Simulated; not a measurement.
In PBEsol in a plane-wave PAW code, SrTiO3 in the tetragonal phase (I4/mcm; Sr on 4b, Ti on 4c, O on 8h, O on 4a) relaxes to a = 5.488 Å, c = 7.809 Å. Ti has 6 nearest neighbours from 1.95 Å (octahedral). Against the elements it lies at -3.21 eV/atom, with no fitted shifts.

It is gapped at this level: 1.97 eV (smallest direct gap 1.98 eV). The valence maximum lies on the Γ–X line, 27 % of the way from Γ and the conduction minimum at Γ. The screened hybrid HSE06 puts the gap at 3.47 eV. Gap from PBEsol with spin–orbit coupling: 1.96 eV. The hole mass is 0.99, 1.1, 11 mₑ (principal values).

The bulk modulus is 182 GPa. The relaxed-ion elastic constants in GPa are C11 = 320, C12 = 92.9, C13 = 119, C33 = 345, C44 = 85.6, C66 = 121. The elastic constants imply a Debye temperature near 643 K. Perturbation theory gives ε∞ = 6.32 (xx = yy), 6.35 (zz). Born charges are Sr +2.54, Ti +7.28, O -3.28 to -3.26 e. The phonon dispersion is unstable, down to 67i cm⁻¹. Without the LO–TO term the highest mode at Γ lies at 24.61 THz.

The workflow started from a Materials Project entry (that database holds measured and hypothetical structures alike); the Crystallography Open Database files this formula in space group No. 140, but the cells were not matched. It is not the phase usual at ambient conditions (space group No. 221). Symmetry was held in the PBEsol relaxation. The run is not spin-polarised. The references are the lowest solids computed at this level, not always the standard phases (solids in place of the gases). Scalar-relativistic: spin–orbit coupling is off unless named, which matters more the heavier the elements.

Potentials: the earlier of the program's two PAW sets. The files were generated under PBE; for other functionals the program regenerates the frozen cores, and for LDA and PBEsol the local potential too.
